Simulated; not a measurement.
CaClF:
```xyz
6
Lattice="3.9074 0.0000 0.0000 0.0000 3.9074 0.0000 0.0000 0.0000 6.9575" Properties=species:S:1:pos:R:3 pbc="T T T"
Ca     1.9537     0.0000     1.3432
Ca     0.0000     1.9537     5.6143
Cl     1.9537     0.0000     4.4930
Cl     0.0000     1.9537     2.4644
F      0.0000     0.0000     0.0000
F      1.9537     1.9537     0.0000
```

Relaxed with PBE. Special points in fractions of this cell's reciprocal vectors: Γ (0.000, 0.000, 0.000); X (0.000, 0.500, 0.000); M (0.500, 0.500, 0.000); Z (0.000, 0.000, 0.500); R (0.000, 0.500, 0.500); A (0.500, 0.500, 0.500).

Q: List the band energies nearest the valence-band maximum at these points for the unnamed program at the PBE level (PAW).

A: In eV from the valence-band maximum; about four levels below and three above (degenerate sets whole), none deeper than 8.9 eV; points with the same levels are listed once.

```json
[
 {"k": "Γ", "below": "-0.98 -0.98 -0.03 -0.03 -0.02", "above": "5.66 6.18 6.49"},
 {"k": "X", "below": "-0.56 -0.56 -0.28 -0.28", "above": "6.58 6.58 6.99 6.99"},
 {"k": "M", "below": "-0.75 -0.75 -0.58 -0.58", "above": "7.05 7.05 7.63 7.63"},
 {"k": "Z", "below": "-0.90 -0.90 -0.62 -0.06 -0.06", "above": "6.09 6.55 7.05 7.05"},
 {"k": "R", "below": "-0.54 -0.54 -0.09 -0.09", "above": "6.65 6.65 7.26 7.26"},
 {"k": "A", "below": "-0.76 -0.76 -0.66 -0.66", "above": "7.44 7.44 7.56 7.56"}
]
```

Space group P4/nmm. The workflow started from an entry of the Crystallography Open Database (COD). Whether it is the stable phase at ambient conditions was not checked. Symmetry was held in the PBE relaxation; whether a distortion lowers the energy is not shown.

Potentials: the later of the program's two PAW sets.
